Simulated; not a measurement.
YbNi₂:
```
YbNi2
1.0
    0.00000     3.52644     3.52644
    3.52644     0.00000     3.52644
    3.52644     3.52644     0.00000
Ni Yb
4 2
Direct
  0.12500   0.12500   0.12500
  0.62500   0.12500   0.12500
  0.12500   0.12500   0.62500
  0.12500   0.62500   0.12500
  0.50000   0.50000   0.50000
  0.75000   0.75000   0.75000
```
Starting moments (μB, in the order of the atoms Ni Ni Ni Ni Yb Yb): 0.3 0.3 0.3 0.3 0.1 0.1.

Relaxed with r²SCAN.

Question: Which orbitals make up the states near the Fermi level in r²SCAN in a plane-wave PAW code?

Answer: Within 0.5 eV of the Fermi level: Yb 4f 80 %, Ni 3d 16 %. Projections are on Löwdin-orthogonalised atomic valence shells; empty p or d shells of many metals are not among them.

Question: Tabulate the density of states.

Answer: States/eV per cell of 6 atoms, in 0.25 eV bins, energy from the Fermi level.

```csv
E (eV),total,Ni 3d,Yb 4f,Yb 5d
-7.85,0.08,0.00,0.00,0.00
-7.60,0.21,0.00,0.00,0.01
-7.35,0.30,0.01,0.00,0.02
-7.10,0.38,0.01,0.00,0.03
-6.85,0.46,0.01,0.00,0.06
-6.60,0.55,0.02,0.00,0.08
-6.35,0.65,0.03,0.00,0.12
-6.10,0.77,0.04,0.00,0.16
-5.85,0.99,0.07,0.00,0.22
-5.60,1.28,0.11,0.00,0.32
-5.35,1.16,0.11,0.00,0.35
-5.10,0.99,0.11,0.00,0.35
-4.85,0.42,0.04,0.00,0.16
-4.60,1.95,0.21,0.01,0.78
-4.35,2.34,0.39,0.01,0.94
-4.10,1.68,0.54,0.01,0.60
-3.85,2.36,1.47,0.01,0.44
-3.60,6.59,3.69,0.05,1.38
-3.35,7.59,5.22,0.08,1.23
-3.10,8.49,6.24,0.10,1.12
-2.85,7.32,6.06,0.11,0.56
-2.60,13.23,11.87,0.21,0.59
-2.35,16.68,14.61,0.33,0.95
-2.10,16.23,14.00,0.34,0.96
-1.85,15.80,13.29,0.43,1.17
-1.60,12.95,10.66,0.47,1.12
-1.35,15.81,13.22,1.04,0.94
-1.10,15.87,13.50,1.48,0.51
-0.85,11.37,8.66,2.17,0.28
-0.60,38.75,6.99,30.73,0.57
-0.35,62.16,6.69,54.33,0.63
-0.10,23.69,4.51,17.86,0.70
0.15,5.06,2.75,1.09,0.67
0.40,2.29,1.09,0.26,0.46
0.65,2.51,0.84,0.17,0.80
0.90,3.35,0.99,0.14,1.35
1.15,2.68,0.82,0.08,1.18
1.40,2.91,0.89,0.06,1.41
1.65,4.54,1.35,0.07,2.10
1.90,4.41,1.29,0.06,2.12
2.15,3.25,0.79,0.04,1.78
2.40,2.83,0.57,0.03,1.67
2.65,4.32,0.61,0.02,2.95
2.90,10.03,1.26,0.03,6.99
3.15,3.54,0.41,0.02,2.44
3.40,1.53,0.18,0.01,1.06
3.65,1.40,0.17,0.01,0.91
3.90,1.54,0.18,0.01,0.97
4.15,2.26,0.25,0.01,1.32
4.40,2.52,0.27,0.01,1.46
4.65,1.36,0.14,0.01,0.81
```

Space group Fd-3m (cubic Laves (MgCu2 type)). The workflow started from an entry of the Crystallography Open Database (COD). Its standing as an ambient phase is unchecked. Symmetry was held in the r²SCAN relaxation; whether a distortion lowers the energy is not shown. The final state is ferromagnetic, the only order run, not a proven ground state. The 4f shell is in the valence, and the state reached may lie above the lowest one. The Yb 4f shell is almost full here, as in divalent Yb, with hardly any moment, whereas the real compound is known as a magnet with nearly trivalent Yb, which has a 4f hole and a local moment. The 4f weight just below the Fermi level belongs to this nearly divalent state. Other orbital occupations within this spin state were not tried. No Hubbard U is applied. Spin–orbit coupling is left out wherever it is not named.

Potentials: the later of the program's two PAW sets.
